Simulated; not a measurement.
## Relaxing ZnAg₂

All numbers below come from DFT PBEsol, scalar-relativistic, plane waves, PAW. (420 eV cutoff, 18×18×6 k-mesh, Gaussian smearing of 0.10 eV, no spin polarisation)

What was changed in ZnCu2: Cu → Ag on all its sites, cell and atoms relaxed.

Input:

```yaml
crystal:
  lattice:
    - [2.8514986031, 0.0, 0.0]
    - [-1.4257493016, 2.4694702292, 0.0]
    - [0.0, 0.0, 6.7377127488]
  atoms:
    - { symbol: Zn, position: [0.0, 0.0, 0.0] }
    - { symbol: Ag, position: [0.3333333333, 0.6666666667, 0.6768728303] }
    - { symbol: Ag, position: [0.6666666667, 0.3333333333, 0.3231271697] }
basis:
  ecutwfc: 420
kpoints:
  mp_grid: { grid: [18, 18, 6] }
hamiltonian:
  xc: pbesol
scf:
  occupations: { method: gaussian, width: 0.1 }
output:
  forces: true
  stress: true
  eigenvalues: true
relax:
  adjacent_minimum: "off"
  f_tol: 0.01
  max_steps: 60
  cell: { stress_tol: 0.1 }
```

F is the free energy. Steps run on the plane waves of an earlier cell, but the last one, and at times one on the way, on a freshly chosen basis, so a repeated geometry can differ a little in energy.

Steps:

| step | F − F(1) (eV) | largest force component (eV/Å) | V (Å³/atom) | P (GPa) |
| --- | --- | --- | --- | --- |
| 1 | 0.0000 | 0.007 | 15.815 | 0.11 |
| 2 | -0.0011 | 0.028 | 15.842 | -0.06 |
| 3 | -0.0009 | 0.046 | 15.788 | 0.37 |
| 4 | -0.0014 | 0.004 | 15.848 | -0.08 |
| 5 | -0.0014 | 0.004 | 15.848 | -0.08 |

Relaxed structure:

```yaml
crystal:
  lattice:
    - [2.86592, 0.00000, 0.00000]
    - [-1.43296, 2.48196, 0.00000]
    - [0.00000, 0.00000, 6.68392]
  atoms:
    - { symbol: Zn, position: [0.00000, 0.00000, 0.00000] }
    - { symbol: Ag, position: [0.33333, 0.66667, 0.67706] }
    - { symbol: Ag, position: [0.66667, 0.33333, 0.32294] }
```

It takes space group P-3m1 (No. 164, trigonal). The conventional cell has a = 2.866 Å, b = 2.866 Å, c = 6.684 Å, α = 90.00°, β = 90.00°, γ = 120.00°. Zn (site symmetry -3m) is surrounded by 6 Ag at 2.72 Å and 6 Zn at 2.87 Å. Ag (site symmetry 3m) has 3 Zn at 2.72 Å and 9 Ag at 2.87 to 2.89 Å as nearest neighbours.

The run converged. The run took about 70 core-seconds.